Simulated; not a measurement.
C in space group R-3m (No. 166; C on 6c, C on 6c) at seven volumes, DFT-PBE+D3(BJ) with PAW potentials, shape and atoms relaxed at each. One row is withheld.

```
V (Å³/atom)  P (GPa)
-----------  -------
8.330           4.47
8.605           2.50
8.879           1.03
9.154           0.01
9.429              ?
9.703          -1.18
9.978          -1.42
```

### Question
Fit the shown pressures and predict the withheld one.

### Answer
P = (3/2)B₀(x^(7/2) − x^(5/2))[1 + (3/4)(B′ − 4)(x − 1)] with x = (V₀/V)^(2/3). Least squares on the six rows gives V₀ = 9.154 Å³/atom, B₀ = 28.7 GPa, B′ = 11.52. At V = 9.429, x = 0.9805 and P = -0.71 GPa. The run itself gave -0.72 GPa.

The first step of the workflow began from a Materials Project structure, measured or hypothetical; the Crystallography Open Database files this formula in space group No. 166, but the cells were not matched. It is not the phase usual at ambient conditions (space group No. 194, 227). The cell was relaxed with PBE+D3(BJ) under the symmetry of its start; whether a distortion lowers the energy is not shown.

Potentials: the later of the program's two PAW sets.
